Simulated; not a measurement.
## antiNiAs-structured AcS

Computed with an electronic-structure code (plane waves, PAW, 600 eV cutoff): PBEsol, scalar-relativistic, no spin polarisation, Γ-centred 8×8×4 mesh, 0.05 eV Gaussian smearing. The datasets are the program's generated set soft_2.

```xyz
4
Lattice="4.2046 0.0000 0.0000 -2.1023 3.6413 0.0000 0.0000 0.0000 7.2005" Properties=species:S:1:pos:R:3 pbc="T T T"
Ac    0.0000    2.4275    1.8001
Ac    2.1023    1.2138    5.4003
S     0.0000    0.0000    0.0000
S     0.0000    0.0000    3.6002
```

The start was a prototype's sites filled with these elements, not a measured cell.

The cell above was scaled in volume, and shape and atoms were relaxed at each volume within its symmetry. Energies are counted from the cell above.

The cell is relaxed to zero pressure at this level.

```json
{"V (Å³/atom)": "26.46", "ΔE (meV/atom)": "10.9", "P (GPa)": "3.3"}
{"V (Å³/atom)": "27.01", "ΔE (meV/atom)": "2.6", "P (GPa)": "1.6"}
{"V (Å³/atom)": "27.56", "ΔE (meV/atom)": "0.0", "P (GPa)": "0.0"}
{"V (Å³/atom)": "28.11", "ΔE (meV/atom)": "2.6", "P (GPa)": "-1.5"}
{"V (Å³/atom)": "28.66", "ΔE (meV/atom)": "10.0", "P (GPa)": "-2.8"}
```

What do the points give for the equilibrium volume, the bulk modulus and its pressure derivative (third-order Birch–Murnaghan)?

V0 = 27.55 Å³/atom, B0 = 76 GPa, B0′ = 3.8.

B0·V0 = 76.1 GPa × 27.55 Å³ = 13.08 eV/atom sets the scale: near the minimum ΔE ≈ ½ B0 V0 x², with x = V/V0 − 1, and a pressure of 0.8 GPa squeezes the volume by about 1 %. At the ends of the curve: x = −4.0 % predicts 10.2 meV/atom and the run gives 10.9; x = +4.0 % predicts 10.7 meV/atom and the run gives 10.0. Compression costs more and expansion less than the parabola says, since the crystal stiffens as it shrinks; B0′ measures that.

These numbers lack spin–orbit coupling. The run is a metal.

Wall-clock times with 4 atoms in the input, where recorded: PBEsol fixed-volume relaxation (4 runs), 5.1 to 7.3 s each; PBEsol single point, 9.7 s. They ran on 4 threads (processor not recorded). This isn't a like-for-like benchmark. The program was a development build.
